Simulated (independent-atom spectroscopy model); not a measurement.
Computed as the mass-weighted sum of elemental attenuation coefficients from the Elam tables. Densities come from database cells, mostly DFT-relaxed, and some compounds are hypothetical. Photon energy 140.5 keV.

Problem. Order these materials by μ/ρ (cm²/g), smallest first.
A. Sm₅Sn₃ (7.493 g/cm³)
B. La₄Al₅Br₂ (4.605 g/cm³)
C. HfNiP (10.883 g/cm³)
D. Li₂Mn₃CrO₈ (4.049 g/cm³)
E. SmSiNi₄ (8.421 g/cm³)
F. BaGd₂Se₄ (6.093 g/cm³)

Solution. D (0.1735), E (0.5878), B (0.7166), F (0.8204), A (1.049), C (1.229).
